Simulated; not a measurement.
WN:
Space group P6₃/mmc (No. 194); a = b = 2.823 Å, c = 5.754 Å, α = β = 90.00°, γ = 120.00°

| atom | site | symmetry | x | y | z |
|---|---|---|---|---|---|
| W | 2a | -3m. | 0.0000 | 0.0000 | 0.0000 |
| N | 2c | -6m2 | 0.3333 | 0.6667 | 0.2500 |

Relaxed with PBEsol.

Task: Decompose the optical modes at the zone centre into irreducible representations, and say which are infrared and Raman allowed.

Result: Point group 6/mmm: Γ_opt = A2u + B1g + B2u + E1u + E2g + E2u. Infrared: A2u, E1u. Raman: E2g.

Task: Assign frequencies (DFPT, PBEsol in a plane-wave PAW code).

Result: E2u 118, B2u 244, A2u 421, E1u 479, E2g 535, B1g 631 cm⁻¹.

Subscripts of B labels follow the axes of the standard setting.

Space group P6_3/mmc (NiAs type). The start of the workflow was typed in or built on a structure type; neither database checked (COD, Materials Project) lists it. COD files the formula under space group No. 187, 225, so this cell is another polymorph or a model. Its standing as an ambient phase is unchecked. The cell was relaxed with PBEsol under the symmetry of its start; of distortions, only those at the zone centre were tested. The workflow began spin-polarised and lost its moments. As this level gives no gap, phonon frequencies hold no LO–TO term and depend on the k-mesh and smearing (Fermi–Dirac, 0.1 eV here). Spin–orbit coupling is left out wherever it is not named.

Potentials: the earlier of the program's two PAW sets. The files were generated under PBE; for other functionals the program regenerates the frozen cores, and for LDA and PBEsol the local potential too.
